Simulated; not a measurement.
A run. Input:

Input:
```yaml
crystal:
  lattice:
    - [0.0, 2.0542164886, 2.0542164886]
    - [2.0542164886, 0.0, 2.0542164886]
    - [2.0542164886, 2.0542164886, 0.0]
  atoms:
    - { symbol: Au, position: [0.0, 0.0, 0.0] }
kpoints:
  mp_grid: { grid: [17, 17, 17] }
  band_path:
    path:
      - [[0.0, 0.0, 0.0], [0.5, 0.0, 0.5], [0.625, 0.25, 0.625]]  # Γ-X-U
      - [[0.375, 0.375, 0.75], [0.0, 0.0, 0.0], [0.5, 0.5, 0.5], [0.5, 0.25, 0.75], [0.5, 0.0, 0.5]]  # K-Γ-L-W-X
    npoints: 18
hamiltonian:
  xc: r2scan
  dispersion: d4
  pseudopotentials: { paw: { folder: ./paw }, kind: paw }
scf:
  n_extra_bands: 8
  convergence: { dr2_threshold: 0.0000000001 }
  occupations: { method: gaussian, width: 0.1 }
checkpoint: { write: metal.run }
output:
  forces: true
  stress: true
  eigenvalues: true
  cutoff_correction: 700 eV
  dos:
    e_range: [-15.0, 12.0]
    de: 0.05
    nscf_kmesh: { grid: [26, 26, 26] }
    projected: { site_lists: { cell: [Au] } }
```

Output (shortened):

```
Pseudopotential: Au, paw, valence charge 19
Functional definition: r2SCAN
Crystal: 1 atoms, lattice volume = 17.337 Å³
Basis set: ecut = 500 eV, 459 PW (Γ), exchange–correlation on 96×96×96 points (64 copies of the dense FFT grid, shifted against one another)
Bands: 18, of which v1, the nominal top of the filled ones, is band 10 counted from 1 (9 counted from 0)
Symmetry: 48 space group operations
Space group: Fm-3m (ITA 225), of the structure as read, at distance tolerance 2.6e-5 Å
k-points: 165 of 4913
iter 1 solved again at ethr=2.36e-3 eV; its pass at ethr=3.10e-3 eV (dr2=4.49e-1 eV) is discarded
SCF iter   1: F=—  HF=-13165.460906 eV  |F-HF|=—  |Δ(HF+E_count)|=         —  Δρ=4.80e-2  dr2=4.51e-1  dr2_τ=1.49e-2  ethr=2.36e-3  ⟨swp⟩=1.2  Hψ=18370  notcnv=0
preconditioner: auto → none
SCF iter   2: F=—  HF=-13165.358615 eV  |F-HF|=—  |Δ(HF+E_count)|=   1.02e-1  Δρ=2.27e-2  dr2=9.73e-2  dr2_τ=6.85e-3  ethr=2.36e-3  ⟨swp⟩=2.0  Hψ=4347  notcnv=0
SCF iter   3: F=—  HF=-13165.360903 eV  |F-HF|=—  |Δ(HF+E_count)|=   2.29e-3  Δρ=4.44e-3  dr2=2.49e-3  dr2_τ=2.20e-4  ethr=5.12e-4  ⟨swp⟩=2.2  Hψ=5040  notcnv=0  defer=207
SCF iter   4: F=—  HF=-13165.363138 eV  |F-HF|=—  |Δ(HF+E_count)|=   2.24e-3  Δρ=1.12e-3  dr2=2.09e-4  dr2_τ=1.37e-5  ethr=1.31e-5  ⟨swp⟩=2.0  Hψ=3825  notcnv=0  defer=207
SCF iter   5: F=—  HF=-13165.363094 eV  |F-HF|=—  |Δ(HF+E_count)|=   4.46e-5  Δρ=7.73e-5  dr2=5.86e-7  dr2_τ=3.44e-7  ethr=1.10e-6  ⟨swp⟩=2.2  Hψ=3634  notcnv=0  defer=207
SCF iter   6: F=—  HF=-13165.363075 eV  |F-HF|=—  |Δ(HF+E_count)|=   1.87e-5  Δρ=1.04e-5  dr2=1.49e-8  dr2_τ=9.04e-10  ethr=3.09e-9  ⟨swp⟩=2.0  Hψ=3817  notcnv=0  defer=207
SCF iter   7: F=—  HF=-13165.363075 eV  |F-HF|=—  |Δ(HF+E_count)|=   9.55e-9  Δρ=1.09e-6  dr2=1.49e-10  dr2_τ=8.78e-12  ethr=7.84e-11  ⟨swp⟩=2.0  Hψ=3604  notcnv=0  defer=207
SCF iter   8: F=-13165.363075 eV  HF=-13165.363075 eV  |F-HF|=3.64e-12  |Δ(HF+E_count)|=  1.49e-10  Δρ=7.34e-8  dr2=3.72e-13  dr2_τ=1.40e-13  ethr=1.00e-12  ⟨swp⟩=6.5  Hψ=12375  notcnv=0
SCF 1 converged in 8 iterations: F = -13165.363075 eV  dr2 = 3.72e-13
NSCF: frozen V_eff on 110 k-points
NSCF: frozen V_eff on 511 k-points
SCF converged after 8 iterations
Free energy (F): -13165.363075 eV
Harris-Foulkes:  -13165.363075 eV  (|F-HF|=3.64e-12)
Internal energy: -13165.361028 eV  (E = F + TS)
E sigma→0 (E₀):  -13165.362052 eV
Entropy (-TS):   -0.002047 eV (-2.047 meV/atom)
Estimated correction to a cutoff of 700 eV: -0.001101 eV
Fermi energy:    20.093579 eV
--- Per-component energies (eV) ---
  E_band       = -235.313440
  E_kinetic    = 578.836470
  E_local      = -1731.533591  (includes V_loc(G=0)·N_el)
  E_nonlocal   = 99.770180
  E_hartree    = 750.087845
  E_xc         = -205.619504
  E_vxc        = -290.743149  (∫ρ·V_xc dr)
  E_paw        = -9755.958483  (= ΣΔE_a)
  E_vpaw       = -411.841334  (= ΣTr[D̂ρ^β])
  E_aug_tail   = 0.000092  (compensation charges beyond the density's cutoff)
  E_vtau       = 20.022218  (kinetic-family band-sum trace: ∫τ·v_τ [+ j·A + Jᵃ·Aᵃ] dr)
  E_ewald      = -2900.541442
  E_disp       = -0.226148  (pairwise vdW)
  E_core_change = -0.176448  (= ΣΔE_core)
  E_smearing   = -0.002047  (= −TS)
  E_closure    = 0.000000  (closes the sum)
  Σ components = -13165.363075   (vs F -13165.363075, Δ=0.00e0)
  [band-id]    e_kinetic+e_local+e_nonlocal+2·e_hartree+e_vxc+e_vpaw+e_augmentation_tail+e_vtau = -235.313423   (vs E_band -235.313440, Δ=1.72e-5)
--- Forces (eV/Å), atoms counted from 1 ---
  atom   1  Au     0.00000000     0.00000000     0.00000000
  max |Σ_I F_I| component: 0.0 eV/Å
--- Stress (GPa, compression-positive) ---
       -0.000023       0.000000       0.000000
        0.000000      -0.000023       0.000000
        0.000000       0.000000      -0.000023
  P = ⅓ Tr σ =  0.0000 GPa ( 0.000 kbar)
--- Band table (eV; the first three rows and the last of 165) ---
  k-point 0: bands = ["-87.7308", "-38.4090", "-38.4090", "-38.4090", "10.0427", "15.0772", "15.0772", "15.0772", "16.5637", "16.5637", "35.1252", "39.1305", "39.1305", "39.1305", "44.4019", "48.5424", "48.5424", "48.5424"]
  k-point 1: bands = ["-87.7304", "-38.4164", "-38.4101", "-38.4101", "10.1667", "15.0389", "15.1194", "15.1194", "16.5453", "16.5453", "35.2643", "38.3465", "39.2714", "39.2714", "45.0225", "47.2030", "47.8580", "47.8580"]
  k-point 2: bands = ["-87.7292", "-38.4378", "-38.4133", "-38.4133", "10.5266", "14.9455", "15.2267", "15.2267", "16.5111", "16.5111", "35.5331", "36.7592", "39.6645", "39.6645", "44.3063", "46.4556", "46.4556", "47.7036"]
  k-point 164: bands = ["-87.7149", "-38.5626", "-38.5493", "-38.4929", "13.8690", "14.4688", "14.8049", "16.4697", "18.0696", "24.4147", "26.3781", "26.9548", "29.9663", "42.8996", "43.0708", "45.4671", "48.3971", "52.3267"]
```

Cost: roughly 18 core-seconds on shared cores.

Symmetry was held in the r²SCAN+D4 relaxation. The pairwise dispersion correction was not fitted to metals. Spin–orbit coupling is left out wherever it is not named.

Potentials: the earlier of the program's two PAW sets. The files were generated under PBE; for other functionals the program regenerates the frozen cores, and for LDA and PBEsol the local potential too.

The program is a plane-wave DFT code.
